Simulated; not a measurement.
CaO:
Space group P6₃/mmc (No. 194); a = 3.956 Å, b = 3.956 Å, c = 4.743 Å, α = 90.00°, β = 90.00°, γ = 120.00°

| atom | site | symmetry | x | y | z |
|---|---|---|---|---|---|
| Ca | 2d | -6m2 | 0.6667 | 0.3333 | 0.2500 |
| O | 2c | -6m2 | 0.3333 | 0.6667 | 0.2500 |

Relaxed at zero pressure with the unnamed program at the PBEsol level (PAW).

Task: The volume is lowered by 9 % and shape and atoms relax at that volume. What pressure results, and how do the axes share the change?

Result: 10.7 GPa; a -3.3 %, b -3.3 %, c -2.7 %; the energy rises by 44 meV/atom.

Task: The gap sampled on the k-mesh is 3.14 eV before. And after?

Result: 3.49 eV.

Task: Give the new structure.

Result: 
Space group P6₃/mmc (No. 194); a = b = 3.826 Å, c = 4.615 Å, α = β = 90.00°, γ = 120.00°

```csv
atom,site,symmetry,x,y,z
Ca,2d,-6m2,0.6667,0.3333,0.2500
O,2c,-6m2,0.3333,0.6667,0.2500
```

The phase is kept; no other phase was compared at this pressure.

Space group P6_3/mmc. The first step of the workflow began from a Materials Project structure, measured or hypothetical; the Crystallography Open Database copy checked does not list it. It is not the phase usual at ambient conditions (space group No. 225). Symmetry was held in the PBEsol relaxation; whether a distortion lowers the energy is not shown.

Potentials: the later of the program's two PAW sets.
